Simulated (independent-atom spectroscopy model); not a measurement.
X-ray reflectivity of InSb / SiC

Calculated: specular X-ray reflectivity by Parratt recursion with Névot-Croce roughness and Henke factors; no beam divergence or background; θ is the grazing angle of incidence, not 2θ. Photon energy 6930.3 eV; layers from the top.

```csv
layer,density (g/cm³),thickness (nm),roughness of its top (nm)
InSb,5.71,1.96,0.61
SiC,3.21,substrate,0.52
```

```tsv
θ (°)	log₁₀ R
0.1	-0.03
0.15	-0.04
0.2	-0.06
0.25	-0.09
0.3	-0.19
0.35	-0.97
0.4	-1.33
0.45	-1.58
0.5	-1.78
0.55	-1.94
0.6	-2.09
0.65	-2.22
0.7	-2.33
0.75	-2.44
0.8	-2.55
0.85	-2.64
0.9	-2.74
0.95	-2.83
1	-2.92
1.05	-3.02
1.1	-3.10
1.15	-3.19
1.2	-3.28
1.25	-3.37
1.3	-3.46
1.35	-3.56
1.4	-3.65
1.45	-3.74
1.5	-3.84
1.55	-3.93
1.6	-4.03
1.65	-4.13
1.7	-4.24
1.75	-4.34
1.8	-4.45
1.85	-4.56
1.9	-4.68
1.95	-4.80
2	-4.92
2.05	-5.05
```

The reflectivity stays below one half from 0.35° on. Away from its ends the grid shows no minima deeper than 0.02 in log₁₀ R, and log₁₀ R is -5.0 at 2.05°.
